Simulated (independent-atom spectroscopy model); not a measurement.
**Angle-resolved photoemission from 6.2 nm LiF on Al₂O₃**

Calculated: angle-resolved photoelectron peak ratio of a uniform film on a substrate, with effective attenuation lengths from TPP-2M inelastic mean free paths (nominal band gaps) corrected for elastic scattering by the single-scattering albedo, Dirac-Hartree-Slater cross sections, magic-angle geometry in the dipole approximation. Angles are from the surface normal. Film LiF (2.56 g/cm³) on Al₂O₃ (3.95 g/cm³), photon energy 1486.7 eV, peaks F 1s (film) and O 1s (substrate).

Attenuation lengths: 2.97 nm for the film peak in the film, 3.45 nm for the substrate peak in the film and 2.06 nm in the substrate.

The ratio is R = R∞·[1 − exp(−d/(L_f cos θ))]/exp(−d/(L_s cos θ)), with L_f and L_s the first two lengths and R∞ = 1.864 the ratio of the bulk signals, which holds the third.

| emission angle (°) | film/substrate ratio |
| --- | --- |
| 0 | 9.87 |
| 10 | 10.2 |
| 20 | 11.3 |
| 30 | 13.5 |
| 40 | 18.2 |
| 45 | 22.5 |
| 50 | 29.4 |
| 55 | 41.8 |
